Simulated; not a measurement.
Al3Pt2 (space group P-3m1)

```xyz
5
Lattice="4.1728 0.0000 0.0000 -2.0864 3.6138 0.0000 0.0000 0.0000 5.1505" Properties=species:S:1:pos:R:3 pbc="T T T"
Al     0.0000     0.0000     0.0000
Al     0.0000     2.4092     3.3308
Al     2.0864     1.2046     1.8196
Pt     0.0000     2.4092     0.8502
Pt     2.0864     1.2046     4.3003
```

The numbers are results of LDA (plane waves to 420 eV, PAW, scalar-relativistic), not measurements. Harmonic phonons by density-functional perturbation theory on a 14×14×10 k mesh, in cm⁻¹ and rounded to 5; i marks imaginary ones, q is in fractions of the reciprocal vectors of the cell shown, and the three acoustic modes at Γ are left out. Al3Pt2 is run without spin polarisation. Al3Pt2 was relaxed with its symmetry unable to fall. Spin-orbit coupling is left out, though Pt is heavy. This structure of Al3Pt2 comes from the Materials Project and wasn't matched to a measured cell, so whether it has been observed is unchecked.

Problem. Is the structure dynamically stable at Γ, M = (0.5, 0.0, 0.0), A = (0.0, 0.0, 0.5), L = (0.5, 0.0, 0.5)?

Solution. No imaginary mode at these points (lowest 65 cm⁻¹ at A = (0.0, 0.0, 0.5)); other wave vectors were not tested.

Problem. Predict the phonon wavenumbers at Γ, M = (0.5, 0.0, 0.0), A = (0.0, 0.0, 0.5), L = (0.5, 0.0, 0.5).

Solution. 
```
q                                                                          wavenumbers (cm⁻¹)
-------------------  ------------------------------------------------------------------------
Γ                                  110 (×2), 140, 180, 210 (×2), 270 (×2), 325, 340 (×2), 360
M = (0.5, 0.0, 0.0)   85, 95, 100, 115, 115, 135, 155, 200, 235, 270, 275, 340, 350, 350, 375
A = (0.0, 0.0, 0.5)  65 (×2), 105 (×2), 130, 130, 190, 215 (×2), 265 (×2), 340 (×2), 365, 370
L = (0.5, 0.0, 0.5)   90, 90, 100, 105, 135, 145, 155, 200, 235, 275, 285, 320, 340, 375, 405
```
